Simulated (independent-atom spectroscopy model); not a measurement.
Computed as the mass-weighted sum of elemental attenuation coefficients from the Elam tables. Densities come from database cells, mostly DFT-relaxed, and some compounds are hypothetical. Photon energy 17.48 keV.

Question: Order these materials by μ/ρ (cm²/g), smallest first.
A. Pr₃GaFeS₇ (4.815 g/cm³)
B. Sc₇Cl₁₂ (2.767 g/cm³)
C. Ba₃CaTa₂O₉ (6.988 g/cm³)
D. TbFe₃B₄O₁₂ (4.537 g/cm³)
E. LiMnGaF₆ (3.789 g/cm³)
F. Dy₂SnS₅ (5.972 g/cm³)

Answer: B (15.39), E (24.20), D (30.11), A (38.31), F (45.22), C (53.06).
